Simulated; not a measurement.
In$_{2}$Se$_{3}$:
```
In2Se3
1.0
    3.39162     1.95817     0.00000
   -3.39162     1.95817     0.00000
   -0.00129     0.00000     9.17235
In Se
2 3
Cartesian
 -1.13075   1.95817   1.82231
  1.12946   1.95817   7.35004
  0.00000   0.00000   0.00000
 -1.13208   1.95817   6.01536
  1.13078   1.95817   3.15699
```

Relaxed with LDA. Special points in fractions of this cell's reciprocal vectors: Γ (0.000, 0.000, 0.000); C (0.333, 0.333, 0.000); C2 (-0.333, 0.667, 0.000); Y2 (-0.500, 0.500, 0.000); M2 (-0.500, 0.500, 0.500); D (-0.333, 0.667, 0.500); D2 (0.333, 0.333, 0.500); A (0.000, 0.000, 0.500); L2 (0.000, 0.500, 0.500); V2 (0.000, 0.500, 0.000).

**Question.** List the band energies nearest the Fermi level at these points for plane-wave PAW LDA.

**Answer.** In eV from the Fermi level; about four levels below and three above (degenerate sets whole), none deeper than 8.9 eV; points with the same levels are listed once. LDA makes this cell a metal: over the whole k-mesh no gap is left, so the spacing between the two columns is not a band gap.

| k | below | above |
|---|---|---|
| Γ | -0.63 -0.63 -0.26 -0.26 -0.16 | 0.65 2.94 2.99 |
| C | -3.28 -1.16 -1.16 -0.78 | 1.71 1.71 3.96 |
| Y2 | -1.40 -1.13 -0.72 -0.37 | 2.88 3.79 4.87 |
| M2 | -2.40 -1.81 -0.38 -0.19 | 0.45 2.08 3.23 |
| D | -2.77 -1.89 -1.89 -1.30 | 2.46 2.46 5.27 |
| A | -0.48 -0.48 -0.35 -0.35 | 2.19 2.43 2.86 |
| L2 | -2.40 -1.80 -0.38 -0.19 | 0.45 2.08 3.23 |

Space group P-3m1 (La2O3 or Ni2Al3 type). The workflow started from a Materials Project entry (that database holds measured and hypothetical structures alike); the Crystallography Open Database copy checked does not list it. COD files the formula under space group No. 160, 166, 169, 170. Its standing as an ambient phase is unchecked. The LDA relaxation kept the symmetry of its start; its stability against distortions is not shown here. A crystal of weakly bound layers computed without a dispersion correction: the cell and the soft elastic constants depend strongly on that. Point labels and valley counts follow the cell and symmetry of the run, lower than the named group. Spin–orbit coupling is left out wherever it is not named.

Potentials: the earlier of the program's two PAW sets. The files were generated under PBE; for other functionals the program regenerates the frozen cores, and for LDA and PBEsol the local potential too.
